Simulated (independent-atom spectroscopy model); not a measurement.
Calculated: specular X-ray reflectivity by Parratt recursion with Névot-Croce roughness and Henke factors; no beam divergence or background; θ is the grazing angle of incidence, not 2θ. Photon energy 10000 eV (λ = 1.2398 Å).

Q: A film of CeO₂ lies on Al₂O₃ (density 3.95 g/cm³, roughness 0.76 nm). What thickness, density and surface roughness give this curve?

(θ (°), log₁₀ R): (0.070, -0.02), (0.090, -0.03), (0.110, -0.04), (0.130, -0.05), (0.150, -0.06), (0.170, -0.07), (0.190, -0.09), (0.210, -0.11), (0.230, -0.14), (0.250, -0.21), (0.270, -0.40), (0.290, -0.79), (0.310, -0.91), (0.330, -1.26), (0.350, -1.44), (0.370, -1.41), (0.390, -1.63), (0.410, -1.95), (0.430, -1.92), (0.450, -1.89), (0.470, -2.08), (0.490, -2.39), (0.510, -2.38), (0.530, -2.29), (0.550, -2.39), (0.570, -2.67), (0.590, -2.83), (0.610, -2.70), (0.630, -2.67), (0.650, -2.85), (0.670, -3.14), (0.690, -3.16), (0.710, -3.02), (0.730, -3.04), (0.750, -3.26), (0.770, -3.51), (0.790, -3.46), (0.810, -3.34), (0.830, -3.39), (0.850, -3.62), (0.870, -3.85), (0.890, -3.75), (0.910, -3.65), (0.930, -3.72), (0.950, -3.96), (0.970, -4.16), (0.990, -4.05), (1.010, -3.95), (1.030, -4.03), (1.050, -4.27)

A: The curve was made with thickness 34.5 nm, density 6.14 g/cm³ and roughness 0.68 nm. In a fit the fringe spacing fixes the thickness, the fringe contrast, and the critical angle where the film's is the higher one, the density, and the decay at high angle the roughness. Three successive clear minima on this grid, from 0.77° to 0.97°, give λ/(2Δsin θ) ≈ 36 nm without a refraction correction.
